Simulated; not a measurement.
B₂O₃ in space group P3_121 (No. 152; B on 6c, O on 6c, O on 3a) is relaxed with PBE (plane waves, PAW). What lattice parameters of the conventional cell result?

a = 4.404 Å, c = 8.894 Å.

Give the free coordinates with the occupied sites.

In one choice of origin and axes:

```
atom  site  symmetry       x       y       z
----  ----  --------  ------  ------  ------
B       6c         1  0.4050  0.1891  0.1094
O       6c         1  0.1197  0.5303  0.4625
O       3a       .2.  0.1831  0.1831  0.0000
```

Is it a metal or does it have a gap at this level?

A gap of 6.29 eV, indirect.

The first step of the workflow began from a Materials Project structure, measured or hypothetical; the Crystallography Open Database files this formula in space group No. 152, but the cells were not matched. Whether it is the stable phase at ambient conditions was not checked. Symmetry was held in the PBE relaxation; whether a distortion lowers the energy is not shown.

Potentials: the earlier of the program's two PAW sets.
